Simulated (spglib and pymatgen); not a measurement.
## Si structure problem

Space group P6₃/mmc (No. 194); a = b = 3.831 Å, c = 6.333 Å, α = β = 90.00°, γ = 120.00°

```csv
atom,site,symmetry,x,y,z
Si,4f,3m.,0.3333,0.6667,0.0630
```

Task: Compute the powder pattern for Cu Kα radiation (λ = 1.54184 Å).

Result: Simulated powder pattern, Cu Kα, λ = 1.54184 Å (kinematic, ideal powder, no thermal factors, no anomalous dispersion; the 30 strongest lines at most, above 1 %, up to 2θ = 90°):

```tsv
2θ (°)	d (Å)	I/Imax (%)	hkl
26.87	3.318	100	(1 0 -1 0)
28.18	3.166	58	(0002)
30.41	2.939	63	(1 0 -1 1)
39.33	2.291	33	(1 0 -1 2)
47.46	1.916	75	(1 1 -2 0)
51.30	1.781	77	(1 0 -1 3)
55.38	1.659	12	(2 0 -2 0)
56.11	1.639	45	(1 1 -2 2)
57.42	1.605	9.4	(2 0 -2 1)
63.28	1.470	7.8	(2 0 -2 2)
72.46	1.304	27	(2 0 -2 3)
75.86	1.254	9.4	(2 1 -3 0)
77.61	1.230	7.9	(2 1 -3 1)
81.31	1.183	20	(1 0 -1 5)
82.78	1.166	7.4	(2 1 -3 2)
88.38	1.106	13	(3 0 -3 0)
```

Structure: Materials Project mp-165, relaxed with DFT. By spglib and pymatgen, symprec 0.01 Å.
